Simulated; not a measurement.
**Formation energy of CsCl-type RaAl**

The computed numbers are results of r²SCAN, scalar-relativistic (no spin polarisation) in a plane-wave PAW code at 600 eV, Γ-centred 8×8×8 mesh, 0.05 eV Gaussian smearing; PAW files: the program's generated set soft_2.

The structure was built from a prototype; whether the compound forms in it isn't claimed.

The structure is cubic, space group Pm-3m (No. 221). The conventional cell has a = 4.276 Å, b = 4.276 Å, c = 4.276 Å, α = 90.00°, β = 90.00°, γ = 90.00°. Ra (site symmetry m-3m) has 8 Al at 3.70 Å as nearest neighbours. Around Al (site symmetry m-3m) lie 8 Ra at 3.70 Å. (Shells end 15 % past the nearest neighbour.)

The elements were computed in their standard states with the same datasets, cutoff and functional (metals past bismuth relaxed, though not below 94.5 % of their measured volumes, the rest of the way estimated from pressure and bulk modulus). Absolute energies hang on the potentials; compare differences alone.

Energy of the relaxed cell (2 atoms, smearing extrapolated to zero): -15907.666 eV. Elements, in eV/atom: Ra -15367.428, Al -540.408.

Task: What is the formation energy?

Result: [-15907.666 − (1 × -15367.428 + 1 × -540.408)] / 2 = 0.08 eV/atom, or 8 kJ per mole of atoms.

The value is for 0 K, without zero-point energy. A positive value means that this structure is unstable even against the elements at this level.

With 23 valence electrons in the calculation's cell and no magnetic order, the bands, two electrons each, can't all be full or empty: band theory demands a metal.

For elements this heavy, spin–orbit coupling would shift levels and gaps; it isn't included here.

Cost: 6 of the runs behind this (r2SCAN single point; inputs of 2 atoms) took 3.9 to 13 s of wall time each (median 4 s), on 2 threads (processor not recorded). The program was a development build.
